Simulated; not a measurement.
The relaxed structure here is a generated cell of Lu: the first start was made by a random draw of sites in a space group, and the end was not matched to a known phase here, so it may be hypothetical. Known forms of Lu include space group No. 194.

The end point of a relaxation of Lu. These are r2SCAN (plane waves to 500 eV, PAW, scalar-relativistic) values and carry that method's errors.

```cif
data_Lu4
_chemical_formula_sum 'Lu4'
_space_group_name_H-M_alt 'P 1'
_space_group_IT_number 1
_cell_length_a 7.15769
_cell_length_b 7.15769
_cell_length_c 3.51030
_cell_angle_alpha 90.000
_cell_angle_beta 90.000
_cell_angle_gamma 90.000
loop_
_space_group_symop_operation_xyz
  'x, y, z'
loop_
_atom_site_label
_atom_site_type_symbol
_atom_site_fract_x
_atom_site_fract_y
_atom_site_fract_z
_atom_site_occupancy
Lu1 Lu 0.73497 0.00000 0.50000 1
Lu2 Lu 0.26503 0.00000 0.50000 1
Lu3 Lu 0.00000 0.73497 0.00000 1
Lu4 Lu 0.00000 0.26503 0.00000 1
```

Question: Determine the symmetry and give the standard cell with its independent sites.

Answer: Space group P4₂/mmc (No. 131); a = 7.1577 Å, b = 7.1577 Å, c = 3.5103 Å, α = 90.00°, β = 90.00°, γ = 90.00°

| atom | site | symmetry | x | y | z |
|---|---|---|---|---|---|
| Lu | 4l | m2m. | 0.0000 | 0.2650 | 0.0000 |

Question: Give the shortest distances between elements (the closest pairs, up to four, under 3.6 Å).

Answer: Lu–Lu 3.21 Å.

The volume per atom is 44.96 Å³. The band gap is no gap (metallic). The density of states at the Fermi level is about 2.1 states/eV/atom (0.05 eV Fermi–Dirac broadening, 7×7×13 k-mesh).

The run was made without spin polarisation, so magnetism was not tested.

The run could not lose the symmetry of its start: the end is stationary, and may be a saddle point rather than a minimum.
